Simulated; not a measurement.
Given:

ZnO:
```yaml
crystal:
  lattice:
    - [0.00000, 2.10640, 2.10640]
    - [2.10640, 0.00000, 2.10640]
    - [2.10640, 2.10640, 0.00000]
  atoms:
    - { symbol: Zn, position: [0.50000, 0.50000, 0.50000] }
    - { symbol: O, position: [0.00000, 0.00000, 0.00000] }
```

This is the LDA-relaxed structure.

Q: All from LDA in a plane-wave PAW code, unless another level is named. Give the bulk modulus (Birch–Murnaghan fit).

A: 207 GPa.

Q: Next, the elastic constants (relaxed ions, GPa)?

A: C11 = 284, C12 = 169, C44 = 89.7.

Space group Fm-3m (rock salt). This is a known high-pressure phase of the composition, computed here at zero pressure and temperature. The cell was relaxed with LDA under the symmetry of its start; phonons on a q-mesh show no instability.

Potentials: the later of the program's two PAW sets.
